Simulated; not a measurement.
Structure from Materials Project entry mp-503 (possibly hypothetical), not relaxed further.

A run on ThS: DFT, LDA, all-electron LAPW, scalar-relativistic. The input:

```yaml
crystal:
  lattice:
    - [0.0, 2.8613279742, 2.8613279742]
    - [2.8613279742, 0.0, 2.8613279742]
    - [2.8613279742, 2.8613279742, 0.0]
  atoms:
    - { symbol: Th, position: [0.5, 0.5, 0.5] }
    - { symbol: S, position: [0.0, 0.0, 0.0] }
kpoints:
  mp_grid: { grid: [10, 10, 10] }
scf:
  occupations: { method: fermi_dirac, width: 0.05 }
hamiltonian:
  xc: lda
  pseudopotentials:
    kind: all_electron
    lapw: { basis_error: 0.00025, muffin_tin_radii: { S: 1.602, Th: 1.602 } }
output:
  forces: true
  stress: true
  eigenvalues: true
```

Q: Did this run give a result to trust?

A: No. The input was rejected before any iteration. The typed spheres overlap: twice 1.602 Å exceeds the shortest distance, 2.861 Å; smaller radii, or none typed, cure it. It says:
```
Error: `kind: all_electron` solves this crystal on LAPW (the input types lapw, or this build lists no dataset of some species for it), and no LAPW basis is found for it: the given muffin-tin radii of S and Th, or the smallest supported ones, add up to 3.204 Å, and 2.861 Å are free between these atoms; give smaller radii, or leave one out; where each species has a listed dataset, leave lapw and dirac_shells out and run without spin–orbit coupling, or set another kind (and leave the keys of all_electron out)
```
 The same cell converged in the base run, which differs by not having this change: all sphere radii typed as 1.602 A.
